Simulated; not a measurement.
SrHfO$_{3}$ (cubic perovskite)

```xyz
5
Lattice="4.1181 0.0000 0.0000 0.0000 4.1181 0.0000 0.0000 0.0000 4.1181" Properties=species:S:1:pos:R:3 pbc="T T T"
Sr     2.0590     2.0590     2.0590
Hf     0.0000     0.0000     0.0000
O      0.0000     2.0590     0.0000
O      2.0590     0.0000     0.0000
O      0.0000     0.0000     2.0590
```

The slice is a {100} plane (indices of the conventional cell) through the point (0.000, 0.000, 0.500) (fractional), spanned by u = [100] and v = [010] in vectors of this cell: u (4.12 Å) and v (4.12 Å, at 90° to u). It covers one period; positions are fractions (u, v).

The numbers are results of r2SCAN (plane waves to 500 eV, PAW, scalar-relativistic), not measurements. k mesh 8×8×8. These are valence fields of a PAW run, semicore shells included where kept as valence: close to a nucleus they are smooth pseudo fields. Spin-orbit coupling is left out, though Hf is heavy. SrHfO3 is run without spin polarisation. SrHfO3 was relaxed with its symmetry unable to fall.

### Question
Predict the map of the electron localisation function (ELF) on the slice.

### Answer
| v \ u | 0.00 | 0.08 | 0.17 | 0.25 | 0.33 | 0.42 | 0.50 | 0.58 | 0.67 | 0.75 | 0.83 | 0.92 |
|---|---|---|---|---|---|---|---|---|---|---|---|---|
| 0.88 | 0.80 | 0.82 | 0.76 | 0.43 | 0.05 | 0.02 | 0.02 | 0.02 | 0.05 | 0.43 | 0.76 | 0.82 |
| 0.75 | 0.62 | 0.55 | 0.23 | 0.04 | 0.18 | 0.62 | 0.74 | 0.62 | 0.18 | 0.04 | 0.23 | 0.55 |
| 0.62 | 0.06 | 0.04 | 0.03 | 0.42 | 0.85 | 0.85 | 0.78 | 0.85 | 0.85 | 0.42 | 0.03 | 0.04 |
| 0.50 | 0.01 | 0.01 | 0.08 | 0.74 | 0.87 | x | x | x | 0.87 | 0.74 | 0.08 | 0.01 |
| 0.38 | 0.06 | 0.04 | 0.03 | 0.42 | 0.85 | 0.85 | 0.78 | 0.85 | 0.85 | 0.42 | 0.03 | 0.04 |
| 0.25 | 0.62 | 0.55 | 0.23 | 0.04 | 0.18 | 0.62 | 0.74 | 0.62 | 0.18 | 0.04 | 0.23 | 0.55 |
| 0.12 | 0.80 | 0.82 | 0.76 | 0.43 | 0.05 | 0.02 | 0.02 | 0.02 | 0.05 | 0.43 | 0.76 | 0.82 |
| 0.00 | x | x | 0.81 | 0.62 | 0.18 | 0.02 | 0.01 | 0.02 | 0.18 | 0.62 | 0.81 | x |

Values: electron localisation function (ELF). Points within 0.4 Å of a nucleus are blanked (x), as the pseudised field means little there.
